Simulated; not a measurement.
Input file of a DFT run on ThPb3 with the program:

```yaml
crystal:
  lattice:
    - [4.8241853888, 0.0, 0.0]
    - [0.0, 4.8241853888, 0.0]
    - [0.0, 0.0, 4.8241853888]
  atoms:
    - { symbol: Th, position: [0.0, 0.0, 0.0] }
    - { symbol: Pb, position: [0.0, 0.5, 0.5] }
    - { symbol: Pb, position: [0.5, 0.5, 0.0] }
    - { symbol: Pb, position: [0.5, 0.0, 0.5] }
basis:
  ecutwfc: 420
  ecutrho_ratio: 4
kpoints:
  mp_grid: { grid: [8, 8, 8] }
hamiltonian:
  xc: lda
scf:
  occupations: { method: gaussian, width: 0.05 }
output:
  forces: true
  stress: true
  eigenvalues: true
```

Launched as:
```sh
dft run input.yaml --threads 4 --pin off --max-ram 4096MiB --backend cpu --events-out ev --progress --plain --runs-dir out
```

The start was a prototype's sites filled with these elements; the Crystallography Open Database holds the compound in this structure.

Question: Before reading the output: what should come out?

Answer: Pressure -1.4 GPa, gap on the mesh zero (metallic) (LDA, scalar-relativistic).

The output:

```
Pseudopotentials: kind: paw
Pseudopotential: Th, paw, valence charge 12, recommended cutoff 420 eV (normal), Th.paw
Pseudopotential: Pb, paw, valence charge 14, recommended cutoff 420 eV (normal), Pb.paw
Crystal: 4 atoms, lattice volume = 112.272 Å³
Basis set: ecut = 420 eV, 2109 PW (Γ)
Bands: 33, of which v1, the nominal top of the filled ones, is band 27 counted from 1 (26 counted from 0)
Symmetry: 48 space group operations
Space group: Pm-3m (ITA 221), of the structure as read, at distance tolerance 4.8e-5 Å
k-points: 35 of 512
Initial density: superposition of atomic densities (neutral atoms: chi_scale 0, normalization atom), corrected by the library's trained network
Initial wavefunctions: pseudopotential atomic-orbital guess
Functional: x = slater, c = lda
```

```
SCF iter   1: F=—  HF=-47680.636345 eV  |F-HF|=—  |Δ(HF+E_count)|=         —  Δρ=6.62e-3  dr2=9.07e-2  ethr=1.77e-3  ⟨swp⟩=6.0  Hψ=4896  notcnv=0
SCF iter   2: F=—  HF=-47680.624768 eV  |F-HF|=—  |Δ(HF+E_count)|=   1.16e-2  Δρ=3.36e-3  dr2=2.14e-2  ethr=1.68e-4  ⟨swp⟩=2.5  Hψ=1742  notcnv=0  defer=34
SCF iter   3: F=—  HF=-47680.619991 eV  |F-HF|=—  |Δ(HF+E_count)|=   4.78e-3  Δρ=6.28e-4  dr2=1.12e-3  ethr=3.97e-5  ⟨swp⟩=2.2  Hψ=1445  notcnv=0  defer=34
SCF iter   4: F=—  HF=-47680.619749 eV  |F-HF|=—  |Δ(HF+E_count)|=   2.42e-4  Δρ=1.81e-4  dr2=8.64e-5  ethr=2.08e-6  ⟨swp⟩=2.0  Hψ=1460  notcnv=0  defer=34
SCF iter   5: F=—  HF=-47680.619723 eV  |F-HF|=—  |Δ(HF+E_count)|=   2.52e-5  Δρ=6.12e-5  dr2=8.74e-6  ethr=1.60e-7  ⟨swp⟩=2.2  Hψ=1558  notcnv=0  defer=34
SCF iter   6: F=—  HF=-47680.619722 eV  |F-HF|=—  |Δ(HF+E_count)|=   1.36e-6  Δρ=1.67e-5  dr2=5.47e-7  ethr=1.62e-8  ⟨swp⟩=2.5  Hψ=1842  notcnv=0  defer=34
SCF iter   7: F=-47680.619722 eV  HF=-47680.619722 eV  |F-HF|=6.16e-9  |Δ(HF+E_count)|=   9.89e-8  Δρ=4.55e-6  dr2=2.76e-8  ethr=1.85e-10  ⟨swp⟩=10.6  Hψ=5665  notcnv=0
```

```
SCF 1 converged in 7 iterations: F = -47680.619722 eV  dr2 = 2.76e-8
SCF converged after 7 iterations
Free energy (F): -47680.619722 eV
E sigma→0 (E₀):  -47680.617375 eV
Entropy (-TS):   -0.004694 eV (-1.174 meV/atom)
Fermi energy:    13.460587 eV
--- Forces (eV/Å), atoms counted from 1 ---
  atom   1  Th     0.00000000     0.00000000     0.00000000
  atom   2  Pb     0.00000000     0.00000000     0.00000000
  atom   3  Pb     0.00000000     0.00000000     0.00000000
  atom   4  Pb     0.00000000     0.00000000     0.00000000
--- Stress (GPa, compression-positive) ---
       -1.356135       0.000000       0.000000
        0.000000      -1.356135       0.000000
        0.000000       0.000000      -1.356135
  P = ⅓ Tr σ = -1.3561 GPa (-13.561 kbar)
```

It took of the order of 16 core-seconds on a shared host.

Absolute energies hang on the potentials; compare differences alone.

Scalar-relativistic only: spin–orbit splittings of the heavy atoms' levels are missing.
